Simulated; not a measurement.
Geometry optimisation: input, command and trajectory.

```yaml
crystal:
  lattice:
    - [4.5950050421, 0.0, 0.0]
    - [0.0, 4.5950050421, 0.0]
    - [0.0, 0.0, 4.5950050421]
  atoms:
    - { symbol: Ti, position: [0.25, 0.25, 0.25] }
    - { symbol: Ti, position: [0.25, 0.75, 0.75] }
    - { symbol: Ti, position: [0.75, 0.75, 0.25] }
    - { symbol: Ti, position: [0.75, 0.25, 0.75] }
    - { symbol: O, position: [0.0, 0.5, 0.5] }
    - { symbol: O, position: [0.0, 0.5, 0.0] }
    - { symbol: O, position: [0.5, 0.0, 0.5] }
    - { symbol: O, position: [0.0, 0.0, 0.5] }
    - { symbol: O, position: [0.5, 0.0, 0.0] }
    - { symbol: O, position: [0.5, 0.5, 0.0] }
basis:
  ecutwfc: 420
kpoints:
  mp_grid: { grid: [4, 4, 4] }
hamiltonian:
  xc: pbe
scf:
  occupations: { method: gaussian, width: 0.1 }
  lower_state_search: "off"
output:
  forces: true
  stress: true
  eigenvalues: true
relax:
  adjacent_minimum: "off"
  f_tol: 0.04
  max_steps: 70
  cell: { stress_tol: 0.4 }
```

```bash
dft run input.yaml --threads 1 --pin off --max-ram 2560MiB --backend cpu --events-out ev --progress --plain --runs-dir out
```

All numbers below come from DFT PBE, scalar-relativistic, plane waves, PAW.

Of 7 frames 7 are shown, positions in Å and forces in eV/Å; the SCF threshold varies from step to step. Steps run on the plane waves of an earlier cell, with a Pulay correction in the pressure. The basis is chosen afresh for the last frame, the zero of the energies, and at times for earlier ones too; energy and pressure step there, also at an unchanged geometry. Here that happened at step 5 (-8 meV/atom, 1.2 GPa); the frames before carry an error of that size.

```xyz
10
Lattice="4.5950 0.0000 0.0000 0.0000 4.5950 0.0000 0.0000 0.0000 4.5950" Properties=species:S:1:pos:R:3:forces:R:3 pbc="T T T" step=1 free_energy_over_end_meV_per_atom=94.60 pressure_GPa=29.22
Ti    1.1488    1.1488    1.1488    0.0000    0.0000    0.0000
Ti    1.1488    3.4463    3.4463    0.0000    0.0000    0.0000
Ti    3.4463    3.4463    1.1488    0.0000    0.0000    0.0000
Ti    3.4463    1.1488    3.4463    0.0000    0.0000    0.0000
O     0.0000    2.2975    2.2975    0.0000    0.0000    0.0000
O     0.0000    2.2975    0.0000    0.0000    0.0000    0.0000
O     2.2975    0.0000    2.2975    0.0000    0.0000    0.0000
O     0.0000    0.0000    2.2975    0.0000    0.0000    0.0000
O     2.2975    0.0000    0.0000    0.0000    0.0000    0.0000
O     2.2975    2.2975    0.0000    0.0000    0.0000    0.0000
10
Lattice="4.7040 0.0000 0.0000 0.0000 4.7040 0.0000 0.0000 0.0000 4.7040" Properties=species:S:1:pos:R:3:forces:R:3 pbc="T T T" step=2 free_energy_over_end_meV_per_atom=16.57 pressure_GPa=8.57
Ti    1.1760    1.1760    1.1760    0.0000    0.0000    0.0000
Ti    1.1760    3.5280    3.5280    0.0000    0.0000    0.0000
Ti    3.5280    3.5280    1.1760    0.0000    0.0000    0.0000
Ti    3.5280    1.1760    3.5280    0.0000    0.0000    0.0000
O     0.0000    2.3520    2.3520    0.0000    0.0000    0.0000
O     0.0000    2.3520    0.0000    0.0000    0.0000    0.0000
O     2.3520    0.0000    2.3520    0.0000    0.0000    0.0000
O     0.0000    0.0000    2.3520    0.0000    0.0000    0.0000
O     2.3520    0.0000    0.0000    0.0000    0.0000    0.0000
O     2.3520    2.3520    0.0000    0.0000    0.0000    0.0000
10
Lattice="4.7523 0.0000 0.0000 0.0000 4.7523 0.0000 0.0000 0.0000 4.7523" Properties=species:S:1:pos:R:3:forces:R:3 pbc="T T T" step=3 free_energy_over_end_meV_per_atom=8.26 pressure_GPa=1.06
Ti    1.1881    1.1881    1.1881    0.0000    0.0000    0.0000
Ti    1.1881    3.5642    3.5642    0.0000    0.0000    0.0000
Ti    3.5642    3.5642    1.1881    0.0000    0.0000    0.0000
Ti    3.5642    1.1881    3.5642    0.0000    0.0000    0.0000
O     0.0000    2.3761    2.3761    0.0000    0.0000    0.0000
O     0.0000    2.3761    0.0000    0.0000    0.0000    0.0000
O     2.3761    0.0000    2.3761    0.0000    0.0000    0.0000
O     0.0000    0.0000    2.3761    0.0000    0.0000    0.0000
O     2.3761    0.0000    0.0000    0.0000    0.0000    0.0000
O     2.3761    2.3761    0.0000    0.0000    0.0000    0.0000
10
Lattice="4.7592 0.0000 0.0000 0.0000 4.7592 0.0000 0.0000 0.0000 4.7592" Properties=species:S:1:pos:R:3:forces:R:3 pbc="T T T" step=4 free_energy_over_end_meV_per_atom=8.28 pressure_GPa=0.05
Ti    1.1898    1.1898    1.1898    0.0000    0.0000    0.0000
Ti    1.1898    3.5694    3.5694    0.0000    0.0000    0.0000
Ti    3.5694    3.5694    1.1898    0.0000    0.0000    0.0000
Ti    3.5694    1.1898    3.5694    0.0000    0.0000    0.0000
O     0.0000    2.3796    2.3796    0.0000    0.0000    0.0000
O     0.0000    2.3796    0.0000    0.0000    0.0000    0.0000
O     2.3796    0.0000    2.3796    0.0000    0.0000    0.0000
O     0.0000    0.0000    2.3796    0.0000    0.0000    0.0000
O     2.3796    0.0000    0.0000    0.0000    0.0000    0.0000
O     2.3796    2.3796    0.0000    0.0000    0.0000    0.0000
10
Lattice="4.7592 0.0000 0.0000 0.0000 4.7592 0.0000 0.0000 0.0000 4.7592" Properties=species:S:1:pos:R:3:forces:R:3 pbc="T T T" step=5 free_energy_over_end_meV_per_atom=0.24 pressure_GPa=1.29
Ti    1.1898    1.1898    1.1898    0.0000    0.0000    0.0000
Ti    1.1898    3.5694    3.5694    0.0000    0.0000    0.0000
Ti    3.5694    3.5694    1.1898    0.0000    0.0000    0.0000
Ti    3.5694    1.1898    3.5694    0.0000    0.0000    0.0000
O     0.0000    2.3796    2.3796    0.0000    0.0000    0.0000
O     0.0000    2.3796    0.0000    0.0000    0.0000    0.0000
O     2.3796    0.0000    2.3796    0.0000    0.0000    0.0000
O     0.0000    0.0000    2.3796    0.0000    0.0000    0.0000
O     2.3796    0.0000    0.0000    0.0000    0.0000    0.0000
O     2.3796    2.3796    0.0000    0.0000    0.0000    0.0000
10
Lattice="4.7681 0.0000 0.0000 0.0000 4.7681 0.0000 0.0000 0.0000 4.7681" Properties=species:S:1:pos:R:3:forces:R:3 pbc="T T T" step=6 free_energy_over_end_meV_per_atom=0.23 pressure_GPa=0.10
Ti    1.1920    1.1920    1.1920    0.0000    0.0000    0.0000
Ti    1.1920    3.5761    3.5761    0.0000    0.0000    0.0000
Ti    3.5761    3.5761    1.1920    0.0000    0.0000    0.0000
Ti    3.5761    1.1920    3.5761    0.0000    0.0000    0.0000
O     0.0000    2.3841    2.3841    0.0000    0.0000    0.0000
O     0.0000    2.3841    0.0000    0.0000    0.0000    0.0000
O     2.3841    0.0000    2.3841    0.0000    0.0000    0.0000
O     0.0000    0.0000    2.3841    0.0000    0.0000    0.0000
O     2.3841    0.0000    0.0000    0.0000    0.0000    0.0000
O     2.3841    2.3841    0.0000    0.0000    0.0000    0.0000
10
Lattice="4.7681 0.0000 0.0000 0.0000 4.7681 0.0000 0.0000 0.0000 4.7681" Properties=species:S:1:pos:R:3:forces:R:3 pbc="T T T" step=7 free_energy_over_end_meV_per_atom=0.00 pressure_GPa=0.11
Ti    1.1920    1.1920    1.1920    0.0000    0.0000    0.0000
Ti    1.1920    3.5761    3.5761    0.0000    0.0000    0.0000
Ti    3.5761    3.5761    1.1920    0.0000    0.0000    0.0000
Ti    3.5761    1.1920    3.5761    0.0000    0.0000    0.0000
O     0.0000    2.3841    2.3841    0.0000    0.0000    0.0000
O     0.0000    2.3841    0.0000    0.0000    0.0000    0.0000
O     2.3841    0.0000    2.3841    0.0000    0.0000    0.0000
O     0.0000    0.0000    2.3841    0.0000    0.0000    0.0000
O     2.3841    0.0000    0.0000    0.0000    0.0000    0.0000
O     2.3841    2.3841    0.0000    0.0000    0.0000    0.0000
```

The start puts this composition into another compound's structure type, which needn't suit it. At the end the space group is Pn-3m (tolerance 0.05 Å).

The run took 25 s on 1 thread of Intel(R) Xeon(R) Platinum 8375C CPU @ 2.90GHz (Ice Lake) (shared host), peak memory 0.44 GiB.

The k mesh is coarse. Spin polarisation was left out, and a magnetic state may lie lower.